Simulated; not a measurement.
The relaxed structure here is a generated cell of Bi: the first start was made by placing the elements on the sites of a structure type, and the end was not matched to a known phase here, so it may be hypothetical. Known forms of Bi include space group No. 166.

One stationary structure of Bi. Level of theory: PBEsol (plane waves to 420 eV, PAW, scalar-relativistic).

```
CELL_PARAMETERS angstrom
      2.32284    -2.24795     0.00000
      2.32284     2.24795     0.00000
      0.00000     0.00000     6.34723
ATOMIC_POSITIONS crystal
  Bi 0.93535 0.06465 0.75000
  Bi 0.06465 0.93535 0.25000
```

**Question.** Find the space group and the Wyckoff positions (tolerance 0.01 Å).

**Answer.** Space group Cmcm (No. 63); a = 4.646 Å, b = 4.496 Å, c = 6.347 Å, α = β = γ = 90.00°

| atom | site | symmetry | x | y | z |
|---|---|---|---|---|---|
| Bi | 4c | m2m | 0.0000 | 0.0647 | 0.7500 |

**Question.** Give the shortest distances between elements (the closest pairs, up to four, under 3.6 Å).

**Answer.** Bi–Bi 3.23 Å.

| Property | Result |
|---|---|
| Volume per atom | 33.14 Å³ |
| Band gap | no gap (metallic) |
| Density of states at the Fermi level | about 0.54 states/eV/atom (0.05 eV Fermi–Dirac broadening, 14×14×8 k-mesh) |

No spin polarisation in the result.

The run could not lose the symmetry of its start: the end is stationary, and may be a saddle point rather than a minimum.

It was reached from a disturbed copy of a Im-3m (No. 229) cell (bcc (W type)), against which it lies -0.06 eV/atom.
